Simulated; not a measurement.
ScF3 (ReO3 type, Pm-3m), a = b = c = 4.0205 Å, α = β = γ = 90.00°.

This is the PBEsol-relaxed structure.

Question: All from DFT-PBEsol with PAW potentials, unless another level is named. Predict the smallest direct gap on the standard path.

Answer: 6.79 eV.

Question: Predict the band gap.

Answer: 6.26 eV (indirect).

Question: And the electron effective mass, band 1 of 3 at the edge?

Answer: 25 along [100], 2.1 along [110], 1.6 along [111] (mₑ).

Question: Give the valence-band maximum.

Answer: at R.

The first step of the workflow began from a Materials Project structure, measured or hypothetical; the Crystallography Open Database files this formula in space group No. 221, but the cells were not matched. Whether it is the stable phase at ambient conditions was not checked. The PBEsol relaxation kept the symmetry of its start; whether a distortion lowers the energy is not shown. The run is not spin-polarised.

Potentials: the later of the program's two PAW sets.
